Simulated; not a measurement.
Here is the system:

NbIr:
```
CELL_PARAMETERS angstrom
      2.84021     0.00000     0.00000
      0.00000     2.84021     0.00000
      0.00000     0.00000     3.85722
ATOMIC_POSITIONS crystal
  Ir 0.00000 0.00000 0.00000
  Nb 0.50000 0.50000 0.50000
```

This is the PBEsol-relaxed structure.

Question: All from PBEsol (plane waves, PAW), unless another level is named. Estimate the formation energy from the elements (no fitted shifts).

Answer: -532 meV/atom.

Question: Give the density of states at the Fermi level.

Answer: 0.79 states/eV per atom (mean over ±0.08 eV).

Question: What about the gap with spin–orbit coupling?

Answer: none (metallic).

Space group P4/mmm (L1₀ or tetragonal B2). The workflow started from an entry of the Crystallography Open Database (COD). Its standing as an ambient phase is unchecked. Symmetry was held in the PBEsol relaxation; of distortions, only those at the zone centre were tested. No spin polarisation was allowed. The references are the lowest solids computed at this level, not always the standard phases. Spin–orbit coupling is left out wherever it is not named.

Potentials: the later of the program's two PAW sets.
